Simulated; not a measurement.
MoC in space group P6_3/mmc (No. 194; Mo on 4f, Mo on 2b, C on 4f, C on 2a) at seven volumes, plane-wave PAW PBEsol, shape and atoms relaxed at each. One row is withheld.

```json
[
 {"V (Å³/atom)": "9.232", "P (GPa)": "40.81"},
 {"V (Å³/atom)": "9.536", "P (GPa)": "24.96"},
 {"V (Å³/atom)": "9.841", "P (GPa)": "?"},
 {"V (Å³/atom)": "10.145", "P (GPa)": "0.00"},
 {"V (Å³/atom)": "10.449", "P (GPa)": "-9.77"},
 {"V (Å³/atom)": "10.754", "P (GPa)": "-18.08"},
 {"V (Å³/atom)": "11.058", "P (GPa)": "-25.15"}
]
```

Fit the shown pressures and predict the withheld one.

Third-order Birch–Murnaghan: P = (3/2)B₀(x^(7/2) − x^(5/2))[1 + (3/4)(B′ − 4)(x − 1)] with x = (V₀/V)^(2/3). Least squares on the six rows gives V₀ = 10.145 Å³/atom, B₀ = 352.1 GPa, B′ = 4.37. At V = 9.841, x = 1.0205 and P = 11.45 GPa. The run itself gave 11.49 GPa.

The workflow started from a Materials Project entry (that database holds measured and hypothetical structures alike); the Crystallography Open Database copy checked does not list it. Whether it is the stable phase at ambient conditions was not checked. Symmetry was held in the PBEsol relaxation; whether a distortion lowers the energy is not shown. The run is not spin-polarised.

Potentials: the later of the program's two PAW sets.
